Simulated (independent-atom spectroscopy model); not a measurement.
# X-ray reflectivity of PbS / TiN / CdTe / HfN / GaN

Simulated: specular X-ray reflectivity by Parratt recursion with Névot-Croce roughness and Henke factors; no beam divergence or background; θ is the grazing angle of incidence, not 2θ. Photon energy 8047.8 eV; layers from the top.

```csv
layer,density (g/cm³),thickness (nm),roughness of its top (nm)
PbS,6.74,24.3,0.59
TiN,5.15,22.5,0.58
CdTe,5.57,8.17,0.15
HfN,12.35,2.36,0.61
GaN,6.15,substrate,0.79
```

(θ (°), log₁₀ R): (0.070, -0.02), (0.090, -0.02), (0.110, -0.03), (0.130, -0.04), (0.150, -0.04), (0.170, -0.05), (0.190, -0.06), (0.210, -0.07), (0.230, -0.08), (0.250, -0.10), (0.270, -0.12), (0.290, -0.15), (0.310, -0.21), (0.330, -0.33), (0.350, -0.57), (0.370, -0.77), (0.390, -1.20), (0.410, -1.02), (0.430, -1.37), (0.450, -1.42), (0.470, -1.29), (0.490, -2.08), (0.510, -1.71), (0.530, -1.51), (0.550, -2.26), (0.570, -1.99), (0.590, -1.64), (0.610, -2.12), (0.630, -2.84), (0.650, -1.94), (0.670, -2.11), (0.690, -3.80), (0.710, -2.21), (0.730, -2.05), (0.750, -2.69), (0.770, -3.06), (0.790, -2.27), (0.810, -2.45), (0.830, -4.48), (0.850, -2.62), (0.870, -2.35), (0.890, -2.80), (0.910, -4.01), (0.930, -2.65), (0.950, -2.59), (0.970, -3.34), (0.990, -3.41), (1.010, -2.74), (1.030, -2.87), (1.050, -4.15)

The reflectivity stays below one half from 0.33° on. Away from its ends the grid shows 10 minima deeper than 0.02 in log₁₀ R, and log₁₀ R is -4.2 at 1.05°. Above the critical angle this step would barely resolve the fastest fringes.
